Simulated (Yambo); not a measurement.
```
CELL_PARAMETERS angstrom
      5.04071     0.00000     0.00000
      0.00000     6.98077     0.00000
      0.00000     0.00000     5.02315
ATOMIC_POSITIONS crystal
  O  0.65637 0.30044 0.44784
  O  0.34363 0.69956 0.94784
  O  0.84363 0.80044 0.94784
  O  0.15637 0.19956 0.44784
  O  0.51570 0.94825 0.30256
  O  0.48430 0.05175 0.80256
  O  0.98430 0.44825 0.80256
  O  0.01570 0.55175 0.30256
  Si 0.04555 0.62483 0.99961
  Si 0.95445 0.37517 0.49961
  Si 0.45445 0.12483 0.49961
  Si 0.54555 0.87517 0.99961
```

Response from Yambo on PBEsol (pw.x of Quantum ESPRESSO, ONCV potentials, no spin-orbit coupling) bands: 4×2×4 mesh, 135 bands, 3 Ry local-field block, 0.2 eV broadening.

Q: Give the static electronic dielectric constant without and with local fields along each axis.

A: 
| field along | ε(0), independent particles | ε(0), RPA with local fields | refractive index √ε |
|---|---|---|---|
| x | 2.32 | 2.18 | 1.48 |
| y | 2.34 | 2.17 | 1.47 |
| z | 2.33 | 2.17 | 1.47 |
Electronic (clamped-ion) response only. PBEsol gaps are usually too small, which raises these values. Convergence of the RPA response with its 4×2×4 mesh was not tested. x, y and z are Cartesian axes of the cell as given.

Geometry of the Materials Project entry, not relaxed at this level.

This is not the ordinary phase of the substance; no match was found in the copy of COD used, and its stability was not checked.
